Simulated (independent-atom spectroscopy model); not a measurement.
Ion backscattering of Nb₆SnGe

Material: Nb₆SnGe, density 8.555 g/cm³ (from a DFT-relaxed cell). Simulated ion backscattering from a thin film (Rutherford cross sections with L'Ecuyer screening, mean atomic weights, no energy loss or resonances); ideal resolution, and atoms about as light as the ion give no peak.

Conditions: 1.5 MeV ⁴He ions, scattering angle 170°.

| energy (keV) | assignment | relative intensity | kinematic factor | cross section (b/sr) |
| --- | --- | --- | --- | --- |
| 1205 | Ge | 10.2 | 0.8033 | 2.36 |
| 1264 | Nb | 100.0 | 0.8427 | 3.88 |
| 1312 | Sn | 24.8 | 0.8747 | 5.76 |

Question: How do the shares of the listed intensity compare with the atomic fractions?

Answer: Nb: 74.1 % of the intensity, 75.0 % of the atoms; Sn: 18.3 % of the intensity, 12.5 % of the atoms; Ge: 7.5 % of the intensity, 12.5 % of the atoms. The Rutherford cross section grows roughly as Z².
